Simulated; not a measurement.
Ti4O7:
```yaml
crystal:
  lattice:
    - [-1.76049, -6.67440, 0.00000]
    - [-5.58888, 0.00000, 0.00000]
    - [-2.29632, -2.58562, -6.21281]
  atoms:
    - { symbol: Ti, position: [0.40318, 0.31077, 0.73895] }
    - { symbol: Ti, position: [0.59682, 0.68923, 0.26105] }
    - { symbol: Ti, position: [0.40379, 0.31814, 0.23665] }
    - { symbol: Ti, position: [0.59621, 0.68186, 0.76335] }
    - { symbol: Ti, position: [0.12950, 0.78653, 0.58336] }
    - { symbol: Ti, position: [0.87050, 0.21347, 0.41664] }
    - { symbol: Ti, position: [0.12224, 0.78320, 0.09030] }
    - { symbol: Ti, position: [0.87776, 0.21680, 0.90970] }
    - { symbol: O, position: [0.03212, 0.89069, 0.84512] }
    - { symbol: O, position: [0.96788, 0.10931, 0.15488] }
    - { symbol: O, position: [0.11726, 0.41223, 0.73610] }
    - { symbol: O, position: [0.88274, 0.58777, 0.26390] }
    - { symbol: O, position: [0.16633, 0.14634, 0.41340] }
    - { symbol: O, position: [0.83367, 0.85366, 0.58660] }
    - { symbol: O, position: [0.27792, 0.67201, 0.29872] }
    - { symbol: O, position: [0.72208, 0.32799, 0.70128] }
    - { symbol: O, position: [0.32831, 0.47319, 0.98072] }
    - { symbol: O, position: [0.67169, 0.52681, 0.01928] }
    - { symbol: O, position: [0.39596, 0.96424, 0.87024] }
    - { symbol: O, position: [0.60404, 0.03576, 0.12976] }
    - { symbol: O, position: [0.44663, 0.70440, 0.56664] }
    - { symbol: O, position: [0.55337, 0.29560, 0.43336] }
```
The run is spin-polarised and ferromagnetic, with a total moment of about 2.1 μB per cell.

Relaxed with r²SCAN. Special points in fractions of this cell's reciprocal vectors: Γ (0.000, 0.000, 0.000); X (0.500, 0.000, 0.000); Y (0.000, 0.500, 0.000); Z (0.000, 0.000, 0.500); R (0.500, 0.500, 0.500); T (0.000, 0.500, 0.500); U (0.500, 0.000, 0.500); V (0.500, 0.500, 0.000).

**Question.** List the band energies nearest the Fermi level at these points for DFT-r²SCAN with PAW potentials.

**Answer.** In eV from the Fermi level; about four levels below and three above (degenerate sets whole), none deeper than 8.9 eV; points with the same levels are listed once.

| k | below | above |
|---|---|---|
| Γ ↑ | -3.63 -0.43 -0.40 -0.39 | 0.04 0.29 0.37 |
| X ↑ | -3.95 -3.66 -0.72 -0.34 | 0.03 0.12 0.16 |
| Y ↑ | -3.88 -0.61 -0.43 -0.19 | 0.16 0.19 0.27 |
| Z ↑ | -0.52 -0.40 -0.34 -0.03 | 0.25 0.27 0.38 |
| R ↑ | -3.73 -0.47 -0.44 -0.15 | 0.10 0.18 0.19 |
| T ↑ | -3.87 -3.80 -0.44 -0.36 | 0.12 0.13 0.16 |
| U ↑ | -3.61 -0.48 -0.43 -0.13 | 0.18 0.24 0.35 |
| V ↑ | -0.45 -0.45 -0.33 -0.05 | 0.19 0.26 0.38 |
| Γ ↓ | -3.86 -3.84 -3.65 -0.16 | 0.28 0.29 0.41 |
| X ↓ | -4.01 -3.97 -3.68 -0.32 | 0.29 0.44 0.52 |
| Y ↓ | -4.17 -4.06 -4.00 -3.88 | 0.06 0.18 0.23 |
| Z ↓ | -3.99 -3.90 -3.83 -0.26 | 0.10 0.27 0.27 |
| R ↓ | -4.14 -3.75 -3.74 -0.23 | 0.28 0.31 0.45 |
| T ↓ | -4.30 -3.97 -3.88 -3.79 | 0.08 0.08 0.36 |
| U ↓ | -3.89 -3.63 -0.16 -0.03 | 0.40 0.42 0.57 |
| V ↓ | -3.92 -3.83 -3.82 -0.12 | 0.23 0.34 0.40 |

Space group P-1. The first step of the workflow began from a Materials Project structure, measured or hypothetical; the Crystallography Open Database files this formula in space group No. 2, but the cells were not matched. Its standing as an ambient phase is unchecked. The r²SCAN relaxation kept the symmetry of its start; its stability against distortions is not shown here. The final state is ferromagnetic, the only order run, not a proven ground state. Other orbital occupations within this spin state were not tried. No Hubbard U is applied. The compound may be a true metal, but semilocal functionals without U, or a wrong spin order, can also close a gap.

Potentials: the later of the program's two PAW sets.
